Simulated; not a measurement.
The relaxed structure here is a generated cell of VO2: the first start was made by placing the elements on the sites of a structure type, and the end was not matched to a known phase here, so it may be hypothetical. Known forms of VO2 include space group No. 136.

One stationary structure of VO2. Space group Pa-3 (No. 205), AFLOW prototype AB2_cP12_205_a_c (C2, as in FeS2). These are PBE (plane waves to 420 eV, PAW, scalar-relativistic) values and carry that method's errors.

Space group Pa-3 (No. 205); a = b = c = 4.795 Å, α = β = γ = 90.00°

| atom | site | symmetry | x | y | z |
|---|---|---|---|---|---|
| V | 4a | .-3. | 0.0000 | 0.0000 | 0.0000 |
| O | 8c | .3. | 0.3449 | 0.3449 | 0.3449 |

```json
{
  "volume_per_atom": "9.19 Å³",
  "band_gap": "no gap: a half-metal at this level (one spin channel is gapped at the Fermi level)",
  "Density of states at the Fermi level": "about 0.94 states/eV/atom (0.05 eV Fermi–Dirac broadening, 8×8×8 k-mesh)",
  "magnetic_moment": "net 0.33 μB/atom, ferromagnetic",
  "shortest_distances": "O–V 1.96 Å; O–O 2.56 Å; V–V 3.39 Å",
  "k-mesh": "8×8×8"
}
```

Spin state reached: ferromagnetic (net 0.33 μB/atom), from parallel starting moments; other spin orders were not run from this start. No Hubbard U is applied.

The run could not lose the symmetry of its start, so the end can be a saddle point.
